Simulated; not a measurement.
Simulated powder pattern, Mo Kα, λ = 0.71073 Å (kinematic, ideal powder, no thermal factors, no anomalous dispersion; the 30 strongest lines at most, above 1 %, up to 2θ = 45°):

```tsv
2θ (°)	d (Å)	I/Imax (%)
11.83	3.450	81
13.66	2.988	100
19.37	2.112	80
22.75	1.802	44
23.78	1.725	30
27.53	1.494	14
30.05	1.371	19
30.85	1.336	40
33.88	1.220	30
36.00	1.150	15
39.32	1.056	8.8
41.20	1.010	14
41.81	0.996	18
44.19	0.945	12
```

The pattern belongs to a structure relaxed with plane-wave PAW PBE.

Q: Which of these materials gives this?
(A) HgTe, P3_221 (Hg on 3a, Te on 3b)
(B) MgBr2, CdI2 type
(C) MgTe, rock salt
(D) YP, rock salt

A: C, MgTe, rock salt

Q: Give the lattice parameters.

A: a = 5.975 Å.

Space group Fm-3m (rock salt). The cell is a constructed one: a structure type filled with these elements; the Crystallography Open Database copy checked does not list it. COD files the formula under space group No. 186, so this cell is another polymorph or a model. Its standing as an ambient phase is unchecked. Symmetry was held in the PBE relaxation; its stability against distortions is not shown here. The volume moved by -26 % from the start of the relaxation. Scalar-relativistic: spin–orbit coupling is off unless named, which matters more the heavier the elements.

Potentials: the later of the program's two PAW sets.
